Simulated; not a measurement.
SrGa4:
```xyz
5
Lattice="-2.2150 2.2150 5.3391 2.2150 -2.2150 5.3391 2.2150 2.2150 -5.3391" Properties=species:S:1:pos:R:3 pbc="T T T"
Sr     0.0000     0.0000     0.0000
Ga     0.0000     0.0000     6.5961
Ga     0.0000     0.0000     4.0822
Ga     0.0000     2.2150     2.6696
Ga     2.2150     0.0000     2.6696
```

Relaxed with r²SCAN. Special points in fractions of this cell's reciprocal vectors: Γ (0.000, 0.000, 0.000); X (0.000, 0.000, 0.500); P (0.250, 0.250, 0.250); N (0.000, 0.500, 0.000); M (0.500, 0.500, -0.500); S (0.293, 0.707, -0.293); S0 (-0.293, 0.293, 0.293); R (-0.086, 0.086, 0.500); G (0.500, 0.500, -0.086).

Problem. List the band energies nearest the Fermi level at these points for DFT-r²SCAN with PAW potentials.

Solution. In eV from the Fermi level; about four levels below and three above (degenerate sets whole), none deeper than 8.9 eV; points with the same levels are listed once.

```tsv
k	below	above
Γ	-2.86 -2.59 -2.59 -0.01	0.52 0.52 1.44
X	-6.40 -3.41 -2.63 -2.01	1.28 2.23 2.83
P	-6.48 -3.18 -2.35 -2.35	0.38 3.20 3.20
N	-4.20 -1.51 -0.49 -0.31	0.35 0.78 0.83
M	-3.24 -2.70 -2.70 -0.10	0.26 1.73 1.73
S	-2.55 -1.81 -1.41 -0.18	0.25 1.07 2.31
R	-5.14 -3.70 -2.34 -1.88	1.23 2.21 2.99
```

Space group I4/mmm. The workflow started from a Materials Project entry (that database holds measured and hypothetical structures alike); the Crystallography Open Database files this formula in space group No. 139, but the cells were not matched. Its standing as an ambient phase is unchecked. The r²SCAN relaxation kept the symmetry of its start; whether a distortion lowers the energy is not shown. Scalar-relativistic: spin–orbit coupling is off unless named, which matters more the heavier the elements.

Potentials: the later of the program's two PAW sets.
